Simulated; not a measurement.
What one resistivity implies

Screening note. Surface loss at microwave frequencies, Drude damping in the near infrared and electronic heat conduction all follow from the resistivity and the plasma energy of a metal.

The reference row is fcc Ag. Frequency 30 GHz, photon energy 1.0 eV, T = 300 K, Lorenz number 2.44×10⁻⁸ WΩ/K². All rows are cubic metals, run without spin polarisation.

Methods, by column: resistivity, plasma energy, N(E_F): PBEsol, Boltzmann equation with harmonic phonons, 300 K, mean over directions.

Working rules: R_s = √(πfμ₀ρ) = 6.283 mΩ × √(f ρ); ħγ = ħε₀ω_p²ρ = 0.1345 meV × (ħω_p)² ρ; quality = ω/γ; κ_e = L₀T/ρ = 732/ρ.

```
crystal              ρ (μΩ·cm)  ħω_p (eV)  N(E_F) (states/eV/atom)  surface resistance (mΩ)  damping ħγ (meV)  Drude quality  electronic κ (W/(m·K))
-------------------  ---------  ---------  -----------------------  -----------------------  ----------------  -------------  ----------------------
ZrMo2 (Fd-3m, cF24)         13        5.1                     0.53                      120              45.5             22                      56
ZrW2 (Fd-3m, cF24)          12        4.7                     0.44                      120              35.7             28                      61
fcc Ag, reference          1.6        9.2                     0.26                       44              18.2             55                     460
ZrZn (CsCl type)            28        2.1                     0.17                      180              16.6             60                      26
```

Whether these are the forms stable at ambient conditions was not checked: ZrMo2 (Fd-3m, cF24); ZrW2 (Fd-3m, cF24); ZrZn (CsCl type). Spin–orbit coupling is left out unless named.

The steps for ZrZn (CsCl type):

- R_s = 6.283 × √(30 × 28) = 180 mΩ
- ħγ = 0.1345 × 2.1² × 28 = 16.6 meV
- Drude quality: 1000/16.6 = 60
- κ_e = 732/28 = 26 W/(m·K)

By Drude quality (highest first): ZrZn (CsCl type) (60 ± 11) ≈ fcc Ag (55 ± 10), ZrW2 (Fd-3m, cF24) (28 ± 5.3) ≈ ZrMo2 (Fd-3m, cF24) (22 ± 4.1). The ± follows from allowances picked for this note (resistivity 12 %, plasma energy 4 %, 12 % for the model), carried to first order and added in quadrature; ≈ joins neighbours closer than their two ± added in quadrature. 0 of the 3 others clearly beat the reference on this figure.

Only phonon scattering is included, so films lose more. Interband absorption, often the larger optical loss, is outside the Drude quality. Resistivities move by up to 12 % from half the mesh. The rows are a sample of cubic metals; oxides, V to Ni (no spin in these runs) and Tl, Pb, Bi were not drawn. Limits of the draw: cubic metals without O, V to Ni, Tl, Pb or Bi. As a rule kept out of such tables: 4f compounds, open-shell compounds run without a Hubbard term, cells found unstable in the tests at hand, cells close to a higher symmetry, and runs set to a pressure or over 12 % in volume from the crystal's fullest run.
